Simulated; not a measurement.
A starting guess for TlBr:

```yaml
crystal:
  lattice:
    - [4.43998, 0.00000, 0.00000]
    - [-2.21999, 3.84513, 0.00000]
    - [0.00000, 0.00000, 4.33320]
  atoms:
    - { symbol: Tl, position: [0.00000, 0.00000, 0.00000] }
    - { symbol: Br, position: [0.66667, 0.33333, 0.50000] }
```

Question: What pressure does plane-wave PAW PBE find here?

Answer: 0.5 GPa.

Question: Cell and atoms are relaxed under the start's symmetry. What changes?

Answer: The volume grows by 4.2 % and the energy changes by -6 meV/atom; space group P-6m2. Structure at the end of this first relaxation, on a coarse k-mesh:
```yaml
crystal:
  lattice:
    - [4.59219, 0.00000, 0.00000]
    - [-2.29610, 3.97695, 0.00000]
    - [0.00000, 0.00000, 4.22190]
  atoms:
    - { symbol: Tl, position: [0.00000, 0.00000, 0.00000] }
    - { symbol: Br, position: [0.66667, 0.33333, 0.50000] }
```

A made-up cell: these elements were put on the sites of a structure type; neither database checked (COD, Materials Project) lists it. COD files the formula under space group No. 221, so this cell is another polymorph or a model. Whether it is the stable phase at ambient conditions was not checked. The PBE relaxation kept the symmetry of its start; whether a distortion lowers the energy is not shown. An ionic network without separate molecules, computed without a dispersion correction. Scalar-relativistic: spin–orbit coupling is off unless named, which matters more the heavier the elements.

Potentials: the later of the program's two PAW sets.
